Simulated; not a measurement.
According to the unnamed program at the r²SCAN level (PAW), CoIrN2 in the trigonal phase (R-3m; Co on 3b, Ir on 3a, N on 6c) relaxes to a = 2.712 Å, c = 18.206 Å. Co has 6 nearest neighbours from 1.91 Å (octahedral); Ir has 2 nearest neighbours from 1.94 Å (linear). Its formation energy from the elements is 0.33 eV/atom, with no fitted shifts.

Electronic character: metallic (no gap). The magnetic state found is ferromagnetic. The net moment is 0.17 μB per atom.

Bader charges are Co +1.26, Ir +0.61, N -0.93 e.

The start of the workflow was typed in or built on a structure type; neither database checked (COD, Materials Project) lists it. Its standing as an ambient phase is unchecked. The r²SCAN relaxation kept the symmetry of its start; whether a distortion lowers the energy is not shown. The final state is ferromagnetic, the only order run, not a proven ground state. Its formation energy is positive at this level, so the cell may be metastable or incomplete. Other orbital occupations within this spin state were not tried. No Hubbard U is applied. For itinerant 3d metals, meta-GGAs of the SCAN family and hybrids are commonly reported to give too large moments. The references are the lowest solids computed at this level, not always the standard phases (solids in place of the gases). Scalar-relativistic: spin–orbit coupling is off unless named, which matters more the heavier the elements.

Potentials: the earlier of the program's two PAW sets. The files were generated under PBE; for other functionals the program regenerates the frozen cores, and for LDA and PBEsol the local potential too.
